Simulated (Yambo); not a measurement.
Absorption of SiO$_{2}$ (space group C2/c, No. 15) with and without the electron-hole interaction (Yambo, PBEsol bands; 4×4×6 mesh, 16 valence and 9 conduction bands, static screening with 111 bands and a 3 Ry block, scissor 3.00 eV, Tamm-Dancoff; field along x). Axes are Cartesian, with cell vectors (Å) (5.46, -4.22, 0.00), (5.46, 4.22, 0.00), (-2.06, 0.00, 4.65).

```json
[
 {"E (eV)": "6.45", "Im ε, BSE": "0.03", "Im ε, independent quasiparticles": "0.01"},
 {"E (eV)": "6.55", "Im ε, BSE": "0.03", "Im ε, independent quasiparticles": "0.01"},
 {"E (eV)": "6.65", "Im ε, BSE": "0.04", "Im ε, independent quasiparticles": "0.01"},
 {"E (eV)": "6.75", "Im ε, BSE": "0.04", "Im ε, independent quasiparticles": "0.01"},
 {"E (eV)": "6.85", "Im ε, BSE": "0.04", "Im ε, independent quasiparticles": "0.01"},
 {"E (eV)": "6.95", "Im ε, BSE": "0.05", "Im ε, independent quasiparticles": "0.01"},
 {"E (eV)": "7.05", "Im ε, BSE": "0.05", "Im ε, independent quasiparticles": "0.01"},
 {"E (eV)": "7.15", "Im ε, BSE": "0.06", "Im ε, independent quasiparticles": "0.01"},
 {"E (eV)": "7.25", "Im ε, BSE": "0.06", "Im ε, independent quasiparticles": "0.01"},
 {"E (eV)": "7.35", "Im ε, BSE": "0.07", "Im ε, independent quasiparticles": "0.01"},
 {"E (eV)": "7.45", "Im ε, BSE": "0.08", "Im ε, independent quasiparticles": "0.01"},
 {"E (eV)": "7.55", "Im ε, BSE": "0.09", "Im ε, independent quasiparticles": "0.01"},
 {"E (eV)": "7.65", "Im ε, BSE": "0.11", "Im ε, independent quasiparticles": "0.01"},
 {"E (eV)": "7.75", "Im ε, BSE": "0.13", "Im ε, independent quasiparticles": "0.01"},
 {"E (eV)": "7.85", "Im ε, BSE": "0.17", "Im ε, independent quasiparticles": "0.01"},
 {"E (eV)": "7.95", "Im ε, BSE": "0.23", "Im ε, independent quasiparticles": "0.01"},
 {"E (eV)": "8.05", "Im ε, BSE": "0.27", "Im ε, independent quasiparticles": "0.01"},
 {"E (eV)": "8.15", "Im ε, BSE": "0.33", "Im ε, independent quasiparticles": "0.02"},
 {"E (eV)": "8.25", "Im ε, BSE": "0.46", "Im ε, independent quasiparticles": "0.02"},
 {"E (eV)": "8.35", "Im ε, BSE": "0.51", "Im ε, independent quasiparticles": "0.02"},
 {"E (eV)": "8.45", "Im ε, BSE": "0.53", "Im ε, independent quasiparticles": "0.02"},
 {"E (eV)": "8.55", "Im ε, BSE": "0.64", "Im ε, independent quasiparticles": "0.02"},
 {"E (eV)": "8.65", "Im ε, BSE": "0.92", "Im ε, independent quasiparticles": "0.02"},
 {"E (eV)": "8.75", "Im ε, BSE": "1.45", "Im ε, independent quasiparticles": "0.02"},
 {"E (eV)": "8.85", "Im ε, BSE": "2.38", "Im ε, independent quasiparticles": "0.02"},
 {"E (eV)": "8.95", "Im ε, BSE": "3.63", "Im ε, independent quasiparticles": "0.02"},
 {"E (eV)": "9.05", "Im ε, BSE": "4.63", "Im ε, independent quasiparticles": "0.03"},
 {"E (eV)": "9.15", "Im ε, BSE": "4.05", "Im ε, independent quasiparticles": "0.03"},
 {"E (eV)": "9.25", "Im ε, BSE": "2.79", "Im ε, independent quasiparticles": "0.03"},
 {"E (eV)": "9.35", "Im ε, BSE": "2.05", "Im ε, independent quasiparticles": "0.03"},
 {"E (eV)": "9.45", "Im ε, BSE": "1.77", "Im ε, independent quasiparticles": "0.04"},
 {"E (eV)": "9.55", "Im ε, BSE": "1.56", "Im ε, independent quasiparticles": "0.04"},
 {"E (eV)": "9.65", "Im ε, BSE": "1.31", "Im ε, independent quasiparticles": "0.04"},
 {"E (eV)": "9.75", "Im ε, BSE": "1.18", "Im ε, independent quasiparticles": "0.05"},
 {"E (eV)": "9.85", "Im ε, BSE": "1.24", "Im ε, independent quasiparticles": "0.05"},
 {"E (eV)": "9.95", "Im ε, BSE": "1.43", "Im ε, independent quasiparticles": "0.06"},
 {"E (eV)": "10.05", "Im ε, BSE": "1.58", "Im ε, independent quasiparticles": "0.07"},
 {"E (eV)": "10.15", "Im ε, BSE": "1.50", "Im ε, independent quasiparticles": "0.08"},
 {"E (eV)": "10.25", "Im ε, BSE": "1.47", "Im ε, independent quasiparticles": "0.10"},
 {"E (eV)": "10.35", "Im ε, BSE": "1.42", "Im ε, independent quasiparticles": "0.13"},
 {"E (eV)": "10.45", "Im ε, BSE": "1.22", "Im ε, independent quasiparticles": "0.15"},
 {"E (eV)": "10.55", "Im ε, BSE": "1.02", "Im ε, independent quasiparticles": "0.20"},
 {"E (eV)": "10.65", "Im ε, BSE": "0.89", "Im ε, independent quasiparticles": "0.25"},
 {"E (eV)": "10.75", "Im ε, BSE": "0.83", "Im ε, independent quasiparticles": "0.31"},
 {"E (eV)": "10.85", "Im ε, BSE": "0.85", "Im ε, independent quasiparticles": "0.36"},
 {"E (eV)": "10.95", "Im ε, BSE": "0.79", "Im ε, independent quasiparticles": "0.47"},
 {"E (eV)": "11.05", "Im ε, BSE": "0.78", "Im ε, independent quasiparticles": "0.60"},
 {"E (eV)": "11.15", "Im ε, BSE": "0.70", "Im ε, independent quasiparticles": "0.68"},
 {"E (eV)": "11.25", "Im ε, BSE": "0.70", "Im ε, independent quasiparticles": "0.72"},
 {"E (eV)": "11.35", "Im ε, BSE": "0.64", "Im ε, independent quasiparticles": "0.79"},
 {"E (eV)": "11.45", "Im ε, BSE": "0.68", "Im ε, independent quasiparticles": "0.92"},
 {"E (eV)": "11.55", "Im ε, BSE": "0.70", "Im ε, independent quasiparticles": "1.05"},
 {"E (eV)": "11.65", "Im ε, BSE": "0.71", "Im ε, independent quasiparticles": "1.19"},
 {"E (eV)": "11.75", "Im ε, BSE": "0.75", "Im ε, independent quasiparticles": "1.34"},
 {"E (eV)": "11.85", "Im ε, BSE": "0.71", "Im ε, independent quasiparticles": "1.41"},
 {"E (eV)": "11.95", "Im ε, BSE": "0.80", "Im ε, independent quasiparticles": "1.41"},
 {"E (eV)": "12.05", "Im ε, BSE": "0.79", "Im ε, independent quasiparticles": "1.53"},
 {"E (eV)": "12.15", "Im ε, BSE": "0.81", "Im ε, independent quasiparticles": "1.66"},
 {"E (eV)": "12.25", "Im ε, BSE": "0.74", "Im ε, independent quasiparticles": "1.73"},
 {"E (eV)": "12.35", "Im ε, BSE": "0.75", "Im ε, independent quasiparticles": "1.76"},
 {"E (eV)": "12.45", "Im ε, BSE": "0.72", "Im ε, independent quasiparticles": "1.79"},
 {"E (eV)": "12.55", "Im ε, BSE": "0.66", "Im ε, independent quasiparticles": "1.89"},
 {"E (eV)": "12.65", "Im ε, BSE": "0.65", "Im ε, independent quasiparticles": "2.01"},
 {"E (eV)": "12.75", "Im ε, BSE": "0.59", "Im ε, independent quasiparticles": "2.04"},
 {"E (eV)": "12.85", "Im ε, BSE": "0.59", "Im ε, independent quasiparticles": "1.99"},
 {"E (eV)": "12.95", "Im ε, BSE": "0.52", "Im ε, independent quasiparticles": "2.01"},
 {"E (eV)": "13.05", "Im ε, BSE": "0.52", "Im ε, independent quasiparticles": "2.07"},
 {"E (eV)": "13.15", "Im ε, BSE": "0.49", "Im ε, independent quasiparticles": "2.08"},
 {"E (eV)": "13.25", "Im ε, BSE": "0.46", "Im ε, independent quasiparticles": "2.09"}
]
```

The scissor comes from a G0W0 run whose convergence isn't established. Broadening 0.15 eV. The band window holds all transitions up to 13.3 eV. Fine structure above the onset can come from the mesh.

Geometry of the Materials Project entry, not relaxed at this level; primitive cell a = b = 6.9002 Å, c = 5.0849 Å, α = β = 108.65°, γ = 75.40°.

This is not the ordinary phase of the substance.
